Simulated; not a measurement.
InAgO$_{2}$:
Space group R-3m, hexagonal axes (No. 166); a = b = 3.3376 Å, c = 19.0819 Å, α = β = 90.00°, γ = 120.00°

```
atom  site  symmetry       x       y       z
----  ----  --------  ------  ------  ------
In      3b       -3m  0.0000  0.0000  0.5000
Ag      3a       -3m  0.0000  0.0000  0.0000
O       6c        3m  0.0000  0.0000  0.1100
```
(The calculation used a cell of 4 atoms; values per cell refer to that cell.)

This is the PBE-relaxed structure.

**Question.** All from PBE (plane waves, PAW), unless another level is named. Give the band gap.

**Answer.** 0.22 eV (indirect).

**Question.** What about the weight of the conduction-edge state by species (Voronoi cells)?

**Answer.** O 38 %, Ag 35 %, In 26 %.

**Question.** What about the weight of the valence-edge state by species (Voronoi cells)?

**Answer.** Ag 63 %, O 36 %.

The workflow started from a Materials Project entry (that database holds measured and hypothetical structures alike); the Crystallography Open Database files this formula in space group No. 166, but the cells were not matched. Whether it is the stable phase at ambient conditions was not checked. The PBE relaxation kept the symmetry of its start; whether a distortion lowers the energy is not shown. The run is not spin-polarised. Scalar-relativistic: spin–orbit coupling is off unless named, which matters more the heavier the elements.

Potentials: the later of the program's two PAW sets.
